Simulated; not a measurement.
SnS (rock salt)

```xyz
2
Lattice="0.0000 2.9244 2.9244 2.9244 0.0000 2.9244 2.9244 2.9244 0.0000" Properties=species:S:1:pos:R:3 pbc="T T T"
Sn     2.9244     2.9244     2.9244
S      0.0000     0.0000     0.0000
```

The slice is a {100} plane (indices of the conventional cell) through the point (0.000, 0.000, 0.000) (fractional), spanned by u = [100] and v = [0 1 -1] in vectors of this cell: u (4.14 Å) and v (4.14 Å, at 90° to u). It covers one period; positions are fractions (u, v).

These are PBE (plane waves to 420 eV, PAW, scalar-relativistic) values and carry that method's errors. k mesh 10×10×10. Inside the PAW spheres the values are not all-electron values, and peaks at nuclei hang on which shells count as valence. At this level the bands of SnS touch or barely overlap. SnS was relaxed with its symmetry unable to fall. The relaxation of SnS began in P3_121 and ended in this group. This is one of several known forms of SnS; the measured ambient cells at hand have space group No. 62.

Problem. Sketch the valence electron density on this plane as a map.

Solution. 
| v \ u | 0.00 | 0.15 | 0.30 | 0.45 | 0.60 | 0.75 | 0.90 |
|---|---|---|---|---|---|---|---|
| 0.90 | 0.0 | 0.0 | -0.6 | -1.1 | -1.0 | -0.4 | 0.1 |
| 0.75 | -0.3 | -0.5 | -0.6 | -0.4 | -0.5 | -0.6 | -0.4 |
| 0.60 | -1.1 | -0.9 | -0.2 | 0.8 | 0.6 | -0.5 | -1.0 |
| 0.45 | -1.2 | -0.9 | 0.0 | 1.0 | 0.8 | -0.4 | -1.1 |
| 0.30 | -0.6 | -0.7 | -0.5 | 0.0 | -0.2 | -0.6 | -0.6 |
| 0.15 | 0.0 | -0.1 | -0.7 | -0.9 | -0.9 | -0.5 | 0.0 |
| 0.00 | -3.0 | 0.0 | -0.6 | -1.2 | -1.1 | -0.3 | 0.0 |

Values: log₁₀ of the valence density in e/Å³. The scale is logarithmic, as a density can span decades between atoms and voids; values under 0.001 e/Å³ are set to 0.001.
